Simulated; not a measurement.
Here is the system:

Cr₂O₃:
```yaml
crystal:
  lattice:
    - [2.42093, 1.39772, 4.57707]
    - [-2.42093, 1.39772, 4.57707]
    - [0.00000, -2.79545, 4.57707]
  atoms:
    - { symbol: Cr, position: [0.65631, 0.65631, 0.65631] }
    - { symbol: Cr, position: [0.34369, 0.34369, 0.34369] }
    - { symbol: Cr, position: [0.84369, 0.84369, 0.84369] }
    - { symbol: Cr, position: [0.15631, 0.15631, 0.15631] }
    - { symbol: O, position: [0.06535, 0.75000, 0.43465] }
    - { symbol: O, position: [0.93465, 0.25000, 0.56535] }
    - { symbol: O, position: [0.75000, 0.43465, 0.06535] }
    - { symbol: O, position: [0.25000, 0.56535, 0.93465] }
    - { symbol: O, position: [0.43465, 0.06535, 0.75000] }
    - { symbol: O, position: [0.56535, 0.93465, 0.25000] }
```
The run is spin-polarised; directions of the spins, atom by atom: ↓ ↑ ↑ ↓ 0 0 0 0 0 0.

This is the PBEsol-relaxed structure. Cartesian axes are those of the cell as given.

**Question.** All from plane-wave PAW PBEsol, unless another level is named. Predict the smallest direct gap on the standard path.

**Answer.** 1.44 eV.

**Question.** What about the formation energy from the elements (no fitted shifts)?

**Answer.** -1.98 eV/atom.

**Question.** Next, the hole effective mass?

**Answer.** 1.5, 3.2, 3.2 mₑ (principal values).

**Question.** Predict the conduction-band minimum.

**Answer.** off the standard path, at k = (0.229, 0.229, 0.276) in fractions of the reciprocal vectors.

Space group R-3c (corundum). The PBEsol relaxation kept the symmetry of its start, as lowered by the spin order. The final state is antiferromagnetic, chosen from 5 collinear starts compared on coarse meshes (ties went to the first, and starts can fall back to one state), not a proven ground state. Textbook magnetic order: antiferromagnetic. No Hubbard U is applied. The references are the lowest solids computed at this level, not always the standard phases (solids in place of the gases).

Potentials: the later of the program's two PAW sets.
